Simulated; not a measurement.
Given:

Ga₂O₃:
Space group C2/m (No. 12); a = 12.2555 Å, b = 3.0394 Å, c = 5.8084 Å, α = 90.00°, β = 103.81°, γ = 90.00°

| atom | site | symmetry | x | y | z |
|---|---|---|---|---|---|
| Ga | 4i | m | 0.0905 | 0.0000 | 0.7946 |
| Ga | 4i | m | 0.1588 | 0.5000 | 0.3143 |
| O | 4i | m | 0.1642 | 0.0000 | 0.1091 |
| O | 4i | m | 0.1734 | 0.0000 | 0.5636 |
| O | 4i | m | 0.4963 | 0.0000 | 0.2563 |
(The calculation used a cell of 10 atoms; values per cell refer to that cell.)

This is the r²SCAN-relaxed structure.

Question: All from plane-wave PAW r²SCAN, unless another level is named. Predict the Bader charges.

Answer: Ga +1.95 to +2.02, O -1.33 to -1.32 e.

The r²SCAN relaxation kept the symmetry of its start.

Potentials: the later of the program's two PAW sets.
